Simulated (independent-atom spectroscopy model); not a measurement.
## X-ray reflectivity of ZrO₂ / In / Si

Model calculation of the specular X-ray reflectivity by Parratt recursion with Névot-Croce roughness and Henke factors; no beam divergence or background; θ is the grazing angle of incidence, not 2θ. Photon energy 8047.8 eV; layers from the top.

| layer | density (g/cm³) | thickness (nm) | roughness of its top (nm) |
| --- | --- | --- | --- |
| ZrO₂ | 5.28 | 1.91 | 0.64 |
| In | 6.62 | 4.1 | 0.27 |
| Si | 2.33 | substrate | 0.28 |

(θ (°), log₁₀ R): (0.100, -0.02), (0.150, -0.03), (0.200, -0.06), (0.250, -0.26), (0.300, -0.45), (0.350, -0.63), (0.400, -0.82), (0.450, -1.03), (0.500, -1.25), (0.550, -1.49), (0.600, -1.76), (0.650, -2.08), (0.700, -2.45), (0.750, -2.92), (0.800, -3.62), (0.850, -5.02), (0.900, -3.98), (0.950, -3.55), (1.000, -3.37), (1.050, -3.30), (1.100, -3.31), (1.150, -3.37), (1.200, -3.47), (1.250, -3.62), (1.300, -3.82), (1.350, -4.08), (1.400, -4.39), (1.450, -4.72), (1.500, -4.86), (1.550, -4.73), (1.600, -4.56), (1.650, -4.44), (1.700, -4.38), (1.750, -4.36), (1.800, -4.39), (1.850, -4.45), (1.900, -4.55), (1.950, -4.69), (2.000, -4.87), (2.050, -5.11), (2.100, -5.39), (2.150, -5.71), (2.200, -5.90), (2.250, -5.81), (2.300, -5.62), (2.350, -5.46), (2.400, -5.36), (2.450, -5.30), (2.500, -5.28), (2.550, -5.29), (2.600, -5.32), (2.650, -5.37), (2.700, -5.45), (2.750, -5.54), (2.800, -5.64), (2.850, -5.76), (2.900, -5.89), (2.950, -6.02), (3.000, -6.16), (3.050, -6.29)

The reflectivity stays below one half from 0.3° on. Away from its ends the grid shows 3 minima deeper than 0.02 in log₁₀ R, and log₁₀ R is -6.3 at 3.05°.
